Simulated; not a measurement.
# Deforming Pa

```xyz
1
Lattice="-1.9648 1.9648 1.5841 1.9648 -1.9648 1.5841 1.9648 1.9648 -1.5841" Properties=species:S:1:pos:R:3 pbc="T T T"
Pa    0.0000    0.0000    0.0000
```

The cell is the one relaxed in the Materials Project (mp-62), not relaxed further here; entries there can be hypothetical.

Semilocal functionals without a Hubbard term describe localised f shells poorly; where the shell is localised, the real material differs.

No spin–orbit coupling, which matters for the heavy atoms here.

Method: DFT, LDA, all-electron LAPW, scalar-relativistic.

Settings: a Γ-centred 13×13×13 k mesh, Fermi–Dirac smearing of 0.05 eV, basis error target 1 meV/atom, no spin polarisation.

The unchanged cell is at -6.14 GPa.

In a metal, stresses and small energies carry noise from the k mesh.

x, y and z are the Cartesian axes of the cell as listed; fractional coordinates follow a strain, and an engineering shear is twice the off-diagonal strain component.

With z strained by -3 % at fixed volume: energy change +20 meV/atom; stress change (xx, yy, zz, yz, xz, xy) -2.29, -2.29, 4.99, 0.00, 0.00, 0.00 GPa, compression positive.

Time and hardware: of two timed runs behind this, the shorter took 24 s of wall time and the longer 32 s, on one thread (processor not recorded). The program was a development build.
